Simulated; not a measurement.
A starting guess for MgAl3N3O:

```yaml
crystal:
  lattice:
    - [5.05879, 0.00000, 0.00000]
    - [0.00000, 3.15467, 0.00000]
    - [0.00000, 0.00000, 5.46406]
  atoms:
    - { symbol: Mg, position: [0.49929, 0.00000, 0.33333] }
    - { symbol: Al, position: [0.99929, 0.50000, 0.16667] }
    - { symbol: O, position: [0.88071, 0.00000, 0.33333] }
    - { symbol: N, position: [0.38071, 0.50000, 0.16667] }
    - { symbol: Al, position: [0.49929, 0.50000, 0.83333] }
    - { symbol: Al, position: [0.99929, 0.00000, 0.66667] }
    - { symbol: N, position: [0.88071, 0.50000, 0.83333] }
    - { symbol: N, position: [0.38071, 0.00000, 0.66667] }
```

What pressure and largest force component does plane-wave PAW r²SCAN find here?

-2.4 GPa and 2.22 eV/Å.

Cell and atoms are relaxed under the start's symmetry. What changes?

The volume shrinks by 0.3 % and the energy changes by -77 meV/atom; space group Pm. Structure at the end of this first relaxation, on a coarse k-mesh:
```yaml
crystal:
  lattice:
    - [5.03847, 0.00000, -0.00486]
    - [0.00000, 3.14763, 0.00000]
    - [-0.00525, 0.00000, 5.48310]
  atoms:
    - { symbol: Mg, position: [0.48948, 0.00000, 0.33405] }
    - { symbol: Al, position: [0.01506, 0.50000, 0.15420] }
    - { symbol: O, position: [0.90564, 0.00000, 0.33404] }
    - { symbol: N, position: [0.37026, 0.50000, 0.15093] }
    - { symbol: Al, position: [0.48678, 0.50000, 0.83586] }
    - { symbol: Al, position: [0.00746, 0.00000, 0.67787] }
    - { symbol: N, position: [0.87274, 0.50000, 0.83104] }
    - { symbol: N, position: [0.37259, 0.00000, 0.68199] }
```

The start of the workflow was typed in or built on a structure type; neither database checked (COD, Materials Project) lists it. Whether it is the stable phase at ambient conditions was not checked. The cell was relaxed with r²SCAN under the symmetry of its start; whether a distortion lowers the energy is not shown.

Potentials: the earlier of the program's two PAW sets. The files were generated under PBE; for other functionals the program regenerates the frozen cores, and for LDA and PBEsol the local potential too.
